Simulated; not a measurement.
**Question.** AlN (rock salt, space group No. 225) is relaxed with DFT-r²SCAN with PAW potentials. What lattice parameters of the conventional cell result?

**Answer.** a = 4.038 Å.

**Question.** Is it a metal or does it have a gap at this level?

**Answer.** A gap of 5.52 eV, indirect.

Space group Fm-3m (rock salt). This is a known high-pressure phase of the composition, computed here at zero pressure and temperature. Symmetry was held in the r²SCAN relaxation; its stability against distortions is not shown here. The volume moved by -16 % from the start of the relaxation.

Potentials: the later of the program's two PAW sets.
